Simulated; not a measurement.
ScAs₄Ge₂:
```xyz
7
Lattice="3.7937 0.0000 0.0000 -1.8969 3.2855 0.0000 0.0000 0.0000 46.0000" Properties=species:S:1:pos:R:3 pbc="T T F"
As     0.0000     2.1903    17.9618
Ge     1.8969     1.0952    19.0700
As     1.8969     1.0952    21.4443
Sc     0.0000     0.0000    23.0000
As     0.0000     2.1903    24.5557
Ge     0.0000     2.1903    26.9300
As     1.8969     1.0952    28.0382
```
The layer is periodic in x and y and isolated along z.

Relaxed with r²SCAN+D4.

Task: All from r²SCAN+D4 in a plane-wave PAW code, unless another level is named. Give the electronic character.

Result: metallic.

Task: What about the work function?

Result: 5.35 eV.

Task: Next, the gap with spin–orbit coupling?

Result: none.

Space group P-3m1 (MA2Z4 (octahedral core, outer Z over the far inner Z)-type). The layer was typed in or built on a layer type; whether it exists free-standing was not checked. Symmetry was held in the r²SCAN+D4 relaxation; its stability against distortions is not shown here. The workflow began spin-polarised and lost its moments. The cell computed holds one Sc atom, so no antiferromagnetic order between Sc atoms was within reach. Spin–orbit coupling is left out wherever it is not named.

Potentials: the later of the program's two PAW sets.
